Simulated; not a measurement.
B:
```
B
1.0
    1.44904    -4.19198     0.00000
    1.44904     4.19198     0.00000
    0.00000     0.00000    26.00000
B
4
Direct
  0.79494   0.20506   0.50000
  0.59620   0.40380   0.50000
  0.40380   0.59620   0.50000
  0.20506   0.79494   0.50000
```
Free-standing layer in the xy plane with vacuum along z and no interaction between images.

Relaxed with r²SCAN+D4.

Problem. Tabulate the total density of states from the unnamed program at the r²SCAN+D4 level (PAW).

Solution. States/eV per cell of 4 atoms, means over 0.25 eV bins, energy of the bin centre from the Fermi level.

| E (eV) | total |
|---|---|
| -7.85 | 0.53 |
| -7.60 | 0.58 |
| -7.35 | 0.68 |
| -7.10 | 0.96 |
| -6.85 | 1.16 |
| -6.60 | 0.91 |
| -6.35 | 0.67 |
| -6.10 | 0.62 |
| -5.85 | 0.86 |
| -5.60 | 1.10 |
| -5.35 | 1.56 |
| -5.10 | 1.87 |
| -4.85 | 1.40 |
| -4.60 | 1.47 |
| -4.35 | 1.63 |
| -4.10 | 1.44 |
| -3.85 | 1.45 |
| -3.60 | 1.61 |
| -3.35 | 1.34 |
| -3.10 | 1.29 |
| -2.85 | 0.88 |
| -2.60 | 0.63 |
| -2.35 | 0.49 |
| -2.10 | 0.59 |
| -1.85 | 0.54 |
| -1.60 | 0.53 |
| -1.35 | 0.64 |
| -1.10 | 0.91 |
| -0.85 | 0.71 |
| -0.60 | 0.51 |
| -0.35 | 0.71 |
| -0.10 | 1.01 |
| 0.15 | 1.03 |
| 0.40 | 0.84 |
| 0.65 | 0.78 |
| 0.90 | 0.77 |
| 1.15 | 0.64 |
| 1.40 | 0.58 |
| 1.65 | 0.53 |
| 1.90 | 0.49 |
| 2.15 | 0.48 |
| 2.40 | 0.39 |
| 2.65 | 0.62 |
| 2.90 | 0.69 |
| 3.15 | 0.84 |
| 3.40 | 1.03 |
| 3.65 | 0.84 |
| 3.90 | 0.66 |
| 4.15 | 1.11 |
| 4.40 | 1.04 |
| 4.65 | 1.09 |

Space group Cmmm (χ3 borophene-type). The layer was typed in or built on a layer type; whether it exists free-standing was not checked. It is flat by the symmetry kept. The cell was relaxed with r²SCAN+D4 under the symmetry of its start; its stability against distortions is not shown here.

Potentials: the later of the program's two PAW sets.
